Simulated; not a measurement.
Consider the following.

SnTe:
```
SnTe
1.0
    2.26319     1.30665     3.74726
   -2.26319     1.30665     3.74726
    0.00000    -2.61331     3.74726
Sn Te
1 1
Direct
  0.24178   0.24178   0.24178
  0.75822   0.75822   0.75822
```

This is the PBE-relaxed structure.

Problem. All from PBE in a plane-wave PAW code, unless another level is named. Predict the band gap.

Solution. 0.26 eV (smallest direct gap 0.26 eV).

Problem. Predict the weight of the conduction-edge state by species (Voronoi cells).

Solution. Sn 62 %, Te 38 %.

Problem. Give the valence-band maximum.

Solution. at L.

Space group R3m. The cell is a constructed one: a structure type filled with these elements; neither database checked (COD, Materials Project) lists it. It is not the phase usual at ambient conditions (space group No. 225). The PBE relaxation kept the symmetry of its start; whether a distortion lowers the energy is not shown. Scalar-relativistic: spin–orbit coupling is off unless named, which matters more the heavier the elements.

Potentials: the later of the program's two PAW sets.
